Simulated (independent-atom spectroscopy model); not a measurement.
# X-ray reflectivity of LiF / MgF₂ / SiC / Rh / MgO

Simulated: specular X-ray reflectivity by Parratt recursion with Névot-Croce roughness and Henke factors; no beam divergence or background; θ is the grazing angle of incidence, not 2θ. Photon energy 8047.8 eV; layers from the top.

```
layer  density (g/cm³)  thickness (nm)  roughness of its top (nm)
  LiF             2.28            35.8                       0.16
 MgF₂             2.93            11.7                       0.81
  SiC             3.08            30.2                       0.22
   Rh            11.17              17                       0.33
  MgO             3.58       substrate                       0.49
```

| θ (°) | log₁₀ R |
| --- | --- |
| 0.06 | 0.00 |
| 0.07 | 0.00 |
| 0.08 | 0.00 |
| 0.09 | 0.00 |
| 0.1 | 0.00 |
| 0.11 | 0.00 |
| 0.12 | 0.00 |
| 0.13 | 0.00 |
| 0.14 | 0.00 |
| 0.15 | 0.00 |
| 0.16 | 0.00 |
| 0.17 | -0.01 |
| 0.18 | -0.01 |
| 0.19 | -0.01 |
| 0.2 | -0.01 |
| 0.21 | -0.02 |
| 0.22 | -0.05 |
| 0.23 | -0.24 |
| 0.24 | -0.07 |
| 0.25 | -0.07 |
| 0.26 | -0.24 |
| 0.27 | -0.41 |
| 0.28 | -0.30 |
| 0.29 | -0.30 |
| 0.3 | -0.16 |
| 0.31 | -0.20 |
| 0.32 | -0.31 |
| 0.33 | -0.20 |
| 0.34 | -0.16 |
| 0.35 | -0.20 |
| 0.36 | -0.26 |
| 0.37 | -0.22 |
| 0.38 | -0.20 |
| 0.39 | -0.24 |
| 0.4 | -0.28 |
| 0.41 | -0.24 |
| 0.42 | -0.23 |
| 0.43 | -0.28 |
| 0.44 | -0.40 |
| 0.45 | -0.45 |
| 0.46 | -0.44 |
| 0.47 | -0.51 |
| 0.48 | -0.71 |
| 0.49 | -0.90 |
| 0.5 | -1.01 |
| 0.51 | -1.18 |
| 0.52 | -1.45 |
| 0.53 | -1.68 |
| 0.54 | -1.81 |
| 0.55 | -1.55 |

The reflectivity stays below one half from 0.44° on. Away from its ends the grid shows 6 minima deeper than 0.02 in log₁₀ R, and log₁₀ R is -1.6 at 0.55°.
